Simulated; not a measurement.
Clean, relaxed (001) surface of LiPt, space group P-6m2 (No. 187) (top face towards +c; atoms held fixed, by place in the list: 1, 2):

```xyz
5
Lattice="2.7196 0.0000 0.0000 -1.3598 2.3552 0.0000 0.0000 0.0000 25.4127" Properties=species:S:1:pos:R:3 pbc="T T T"
Li    0.0000    0.0000    8.5000
Pt    1.3598    0.7851   10.6032
Li    0.0000    0.0000   12.7294
Pt    1.3598    0.7851   14.8671
Li    0.0000    0.0000   16.8901
```

Level of theory: DFT PBEsol, scalar-relativistic, plane waves, PAW. Plane waves to 420 eV, a k mesh through Γ of 12×12×1 on the computed 5-atom cell and Gaussian smearing (0.10 eV); no spin polarisation. A dipole correction removes the field between periodic images along c.

CH is adsorbed on the top face, one adsorbate per 6.4 Å², and relaxed from 3 starting sites (fractions of a and b). The adsorption energy is E(slab + adsorbate) − E(slab) − E(free adsorbate, spin-polarised where open-shell). Heights count from the highest slab atom after relaxation. Δφ is the top face's. Δp counts per cell along +c. Bonded neighbours lie within 1.25 times the sum of covalent radii (1.35 for H) and, on that scale, within 12 % of the closest. With the adsorbate the cell is lengthened along c to keep the vacuum.

```json
{"start": "top (Li) at (0.00, 0.00)", "ends at": "(0.00, 0.00), 1 bonded neighbour (Li)", "E_ads (eV)": "-3.60", "height (Å)": "1.91", "shortest contact": "C–Li 1.91 Å", "Δφ (eV)": "+0.05", "Δp (e·Å)": "-0.007", "whole?": "yes"}
{"start": "hollow (Li-Li-Li) at (0.33, 0.67)", "ends at": "(0.33, 0.67), 3 bonded neighbours (Li)", "E_ads (eV)": "-4.32", "height (Å)": "1.42", "shortest contact": "C–Li 2.12 Å", "Δφ (eV)": "-0.02", "Δp (e·Å)": "-0.003", "whole?": "yes"}
{"start": "bridge (Li-Li) at (0.50, 0.00)", "ends at": "(0.67, 0.34), 3 bonded neighbours (Li)", "E_ads (eV)": "-4.34", "height (Å)": "1.42", "shortest contact": "C–Li 2.12 Å", "Δφ (eV)": "-0.03", "Δp (e·Å)": "-0.003", "whole?": "yes"}
```

Among the sites tried, the lowest end comes from the bridge (Li-Li) at (0.50, 0.00) start; the hollow (Li-Li-Li) at (0.33, 0.67) start ended within 0.02 eV of it, though not always at the same place; other sites may lie lower.

Each end is the local minimum or symmetric point that its start leads to.

For at least one of the starts the bottom face's work function also shifts by over 0.1 eV: the slab is too thin to screen the adsorbate, so the work functions aren't converged with thickness.

The adsorbed runs have no spin polarisation, so weakly bound open-shell ends lie too high.

Wall times, where recorded: PBEsol relaxation (5 runs, 2 to 7 atoms), 20 s to 2.3 min each on one thread (processor not recorded); PBEsol cell relaxation (2 atoms), 43 s on one thread of Intel Xeon Platinum 8375C (Ice Lake). Each time covers all that its run computed. Some hosts were shared, so the times are rough. The program was a development build.
